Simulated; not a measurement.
CaF₂ in space group Pmc2_1 (No. 26; Ca on 2a, F on 2b, F on 2a) under volume change, r²SCAN (plane waves, PAW), shape and atoms relaxed at each volume.

```
V (Å³/atom)  E − E(relaxed) (meV/atom)  P (GPa)  gap on the k-mesh (eV)
-----------  -------------------------  -------  ----------------------
12.820                            30.2     8.23                    7.20
13.242                            12.8     5.09                    7.17
13.665                             3.0     2.37                    7.13
14.088                             0.0     0.00                    7.08
14.510                             2.8    -2.04                    7.02
14.933                            10.5    -3.80                    6.94
15.356                            22.6    -5.31                    6.86
```

Problem. What does a third-order Birch–Murnaghan fit give for V₀, B₀ and B′?

Solution. V₀ = 14.09 Å³/atom, B₀ = 72.9 GPa, B′ = 3.8.

Problem. How does the gap respond to pressure near equilibrium?

Solution. dE_g/d ln V ≈ -2.0 eV, so dE_g/dP = −(dE_g/d ln V)/B₀ ≈ 27 meV/GPa (for the gap sampled on this mesh).

The first step of the workflow began from a Materials Project structure, measured or hypothetical; the Crystallography Open Database copy checked does not list it. It is not the phase usual at ambient conditions (space group No. 225). The cell was relaxed with r²SCAN under the symmetry of its start; its stability against distortions is not shown here.

Potentials: the earlier of the program's two PAW sets. The files were generated under PBE; for other functionals the program regenerates the frozen cores, and for LDA and PBEsol the local potential too.
